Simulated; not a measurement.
Problem. Each is relaxed and computed with r²SCAN (plane waves, PAW). Which is the only metal?
A. GePt, Pnma (Ge on 4c, Pt on 4c)
B. SnSe, Pnma (Sn on 4c, Se on 4c)
C. SiGe3, P-4m2 (Si on 1a, Ge on 2g, Ge on 1c)
D. GeTePt, P2_13 (Ge on 4a, Te on 4a, Pt on 4a)

Solution. A, GePt, Pnma (Ge on 4c, Pt on 4c). GePt: metal; GeTePt: gap 0.37 eV (indirect); SiGe3: gap 0.56 eV (indirect); SnSe: gap 1.01 eV (indirect). Typed or built starts, not in the databases checked: SiGe3, P-4m2 (Si on 1a, Ge on 2g, Ge on 1c). Standing as an ambient phase not checked: GeTePt, P2_13 (Ge on 4a, Te on 4a, Pt on 4a). Weakly bound layers, chains or molecules computed without a dispersion correction, so cells and soft constants are ill determined: SnSe, Pnma (Sn on 4c, Se on 4c). All cells were relaxed under the symmetry of their starts (and spin orders); stability against distortions was not tested throughout. Rows with no word on spin ran without spin polarisation. Spin–orbit coupling is left out wherever it is not named.

Potentials: the earlier of the program's two PAW sets. The files were generated under PBE; for other functionals the program regenerates the frozen cores, and for LDA and PBEsol the local potential too.
